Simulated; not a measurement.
Zone-centre phonons of NbZn₃: input and output

Method: DFT PBEsol, scalar-relativistic, plane waves, PAW.

Launched with:
```bash
dft run input.yaml --threads 1 --pin off --max-ram 3072MiB --backend cpu --events-out ev --progress --plain --runs-dir out
```

Input (bare energies are in eV):
```yaml
crystal:
  lattice:
    - [3.8791424487, 0.0, 0.0]
    - [0.0, 3.8791424487, 0.0]
    - [0.0, 0.0, 3.8791424487]
  atoms:
    - { symbol: Nb, position: [0.0, 0.0, 0.0] }
    - { symbol: Zn, position: [0.0, 0.5, 0.5] }
    - { symbol: Zn, position: [0.5, 0.0, 0.5] }
    - { symbol: Zn, position: [0.5, 0.5, 0.0] }
basis:
  ecutwfc: 420
kpoints:
  mp_grid: { grid: [10, 10, 10] }
hamiltonian:
  xc: pbesol
scf:
  occupations: { method: fermi_dirac, width: 0.15 }
output:
  eigenvalues: true
phonons:
  method: dfpt
  eigenvectors: true
```

Results section of the output:
```
--- Phonons (Γ-DFPT): 3 representative perturbations + reference, on 216 of 1000 k-points (Σ response iterations 9) ---
  k mesh reduced under 8 symmetry operations, with k and −k counted as one. Each operation leaves every solved displacement unchanged or reverses it
  ASR residual: 2.098e-3 → 0.000e0 eV/Å²; symmetrization residual: 7.839e-6 eV/Å²
  ASR residual per site (eV/Å²): 2.10e-3 1.38e-5 1.38e-5 1.38e-5
  Γ frequencies (cm⁻¹): 0.00 0.00 0.00 147.36 147.36 147.36 162.07 162.07 162.07 248.86 248.86 248.86
  non-analytic LO–TO correction: not included (Born effective charges unavailable; polar crystals: no LO–TO splitting at Γ)
```

It took 2.4 min on 1 thread of Arm Neoverse V2, with other jobs on the host, peak memory 1.6 GiB.

In a metal, frequencies and elastic constants depend on the k mesh and the smearing, soft modes and shear constants most.